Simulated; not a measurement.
A starting guess for As$_{2}$Se$_{3}$:

```xyz
5
Lattice="4.2551 0.0000 0.0000 -2.1275 3.6850 0.0000 0.0000 0.0000 6.6301" Properties=species:S:1:pos:R:3 pbc="T T T"
As     0.0000     2.4567     1.6356
As     2.1275     1.2283     4.9944
Se     0.0000     0.0000     0.0000
Se     0.0000     2.4567     4.2897
Se     2.1275     1.2283     2.3404
```

**Question.** What pressure and largest force component does PBE in a plane-wave PAW code find here?

**Answer.** 11.1 GPa and 0.91 eV/Å.

**Question.** Cell and atoms are relaxed under the start's symmetry. What changes?

**Answer.** The volume grows by 23.4 % and the energy changes by -439 meV/atom; space group P-3m1. Structure at the end of this first relaxation, on a coarse k-mesh:
```xyz
5
Lattice="3.8050 0.0000 0.0000 -1.9025 3.2952 0.0000 0.0000 0.0000 10.2310" Properties=species:S:1:pos:R:3 pbc="T T T"
As     0.0000     2.1968     1.7668
As     1.9025     1.0984     8.4642
Se     0.0000     0.0000     0.0000
Se     0.0000     2.1968     6.9977
Se     1.9025     1.0984     3.2333
```

The cell is a constructed one: a structure type filled with these elements; neither database checked (COD, Materials Project) lists it. COD files the formula under space group No. 12, 14. Whether it is the stable phase at ambient conditions was not checked. The relaxed cell consists of Se–As–Se–As–Se layers stacked along c. PBE was run without a dispersion correction, so the gap between the layers, and with it c and the volume, is probably too large. Symmetry was held in the PBE relaxation; whether a distortion lowers the energy is not shown.

Potentials: the later of the program's two PAW sets.
